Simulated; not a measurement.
Here is the system:

CuI:
```cif
data_Cu2I2
_chemical_formula_sum 'Cu2 I2'
_space_group_name_H-M_alt 'P4/nmm :1'
_space_group_IT_number 129
_space_group_name_Hall 'P 4ab 2ab -1ab'
_cell_length_a 4.07025
_cell_length_b 4.07025
_cell_length_c 6.40496
_cell_angle_alpha 90.000
_cell_angle_beta 90.000
_cell_angle_gamma 90.000
loop_
_space_group_symop_operation_xyz
  'x, y, z'
  '-y+1/2, x+1/2, z'
  '-x, -y, z'
  'y+1/2, -x+1/2, z'
  'x+1/2, -y+1/2, -z'
  '-y, -x, -z'
  '-x+1/2, y+1/2, -z'
  'y, x, -z'
  '-x+1/2, -y+1/2, -z'
  'y, -x, -z'
  'x+1/2, y+1/2, -z'
  '-y, x, -z'
  '-x, y, z'
  'y+1/2, x+1/2, z'
  'x, -y, z'
  '-y+1/2, -x+1/2, z'
loop_
_atom_site_label
_atom_site_type_symbol
_atom_site_symmetry_multiplicity
_atom_site_Wyckoff_symbol
_atom_site_fract_x
_atom_site_fract_y
_atom_site_fract_z
_atom_site_occupancy
Cu1 Cu 2 a 0.00000 0.00000 0.00000 1
I1 I 2 c 0.50000 0.00000 0.26355 1
```

This is the r²SCAN+D4-relaxed structure.

### Question
All from plane-wave PAW r²SCAN+D4, unless another level is named. Give the Bader charges.

### Answer
Cu +0.36, I -0.36 e.

The workflow started from a Materials Project entry (that database holds measured and hypothetical structures alike); the Crystallography Open Database copy checked does not list it. It is not the phase usual at ambient conditions (space group No. 216). The r²SCAN+D4 relaxation kept the symmetry of its start; its stability against distortions is not shown here. No spin polarisation was allowed. Scalar-relativistic: spin–orbit coupling is off unless named, which matters more the heavier the elements.

Potentials: the later of the program's two PAW sets.
